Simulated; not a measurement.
## PaSi3 in the AuCu3-type structure

Level of theory: DFT, LDA, scalar-relativistic, collinear spin; plane waves to 420 eV with PAW datasets, 8×8×8 k-mesh, Gaussian smearing of 0.05 eV. The datasets are the program's generated set soft_2.

```yaml
crystal:
  lattice:
    - [4.05741, 0.00000, 0.00000]
    - [0.00000, 4.05741, 0.00000]
    - [0.00000, 0.00000, 4.05741]
  atoms:
    - { symbol: Pa, position: [0.00000, 0.00000, 0.00000] }
    - { symbol: Si, position: [0.00000, 0.50000, 0.50000] }
    - { symbol: Si, position: [0.50000, 0.50000, 0.00000] }
    - { symbol: Si, position: [0.50000, 0.00000, 0.50000] }
```

The start was a prototype's sites filled with these elements, not a measured cell.

Magnetic state: non-magnetic, site spin moments none.

The cell above was scaled in volume, its shape and atoms being fixed by the lattice's symmetry. Energies are counted from the cell above.

Cell and atoms are those of this level's equilibrium.

```csv
V (Å³/atom),ΔE (meV/atom),P (GPa)
16.03,?,?
16.36,3.0,2.9
16.70,0.0,0.0
17.03,2.7,-2.6
17.37,10.7,-4.9
```

Q: Fill in the withheld row.

A: ΔE (meV/atom): 12.3, P (GPa): 6.1.

Q: What do the points give for the equilibrium volume, the bulk modulus and its pressure derivative (third-order Birch–Murnaghan)?

A: V0 = 16.70 Å³/atom, B0 = 137 GPa, B0′ = 4.1.

B0·V0 = 137.2 GPa × 16.70 Å³ = 14.30 eV/atom sets the scale: near the minimum ΔE ≈ ½ B0 V0 x², with x = V/V0 − 1, and a pressure of 1.4 GPa squeezes the volume by about 1 %. At the ends of the curve: x = −4.0 % predicts 11.5 meV/atom and the run gives 12.3; x = +4.0 % predicts 11.4 meV/atom and the run gives 10.7. The lopsidedness is anharmonic: atoms resist being pushed together more than being pulled apart.

No spin–orbit coupling, a notable omission for heavy elements. The starting moments died out; a magnetic state reached from other starts isn't excluded. The run is a metal.

Cost: 5 of the runs behind this (inputs of 4 atoms) took 6.9 to 14 s of wall time each (median 7.1 s), on 4 threads (processor not recorded). The program was a development build.
